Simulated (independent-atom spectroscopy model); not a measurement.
Model calculation of the angle-resolved photoelectron peak ratio of a uniform film on a substrate, with effective attenuation lengths from TPP-2M inelastic mean free paths (nominal band gaps) corrected for elastic scattering by the single-scattering albedo, Dirac-Hartree-Slater cross sections, magic-angle geometry in the dipole approximation. Angles are from the surface normal. Film WS₂ (6.79 g/cm³) on Al₂O₃ (3.95 g/cm³), photon energy 9251.7 eV, peaks W 3p3/2 (film) and Al 1s (substrate).

Attenuation lengths: 8.33 nm for the film peak in the film, 9.09 nm for the substrate peak in the film and 12.7 nm in the substrate.

Question: The model is R = R∞·[1 − exp(−d/(L_f cos θ))]/exp(−d/(L_s cos θ)), with L_f and L_s the lengths of the film and substrate peaks in the film, and R∞ = 1.508 the ratio of the two bulk signals. How thick is the film?

```tsv
emission angle (°)	film/substrate ratio
0	9.66
10	10.0
20	11.2
30	13.6
40	18.8
45	23.6
50	31.7
55	46.5
```

Answer: d = 18 nm. At normal emission 1 − exp(−d/L_f) = 0.885 and exp(−d/L_s) = 0.138, which gives R ≈ 9.66.
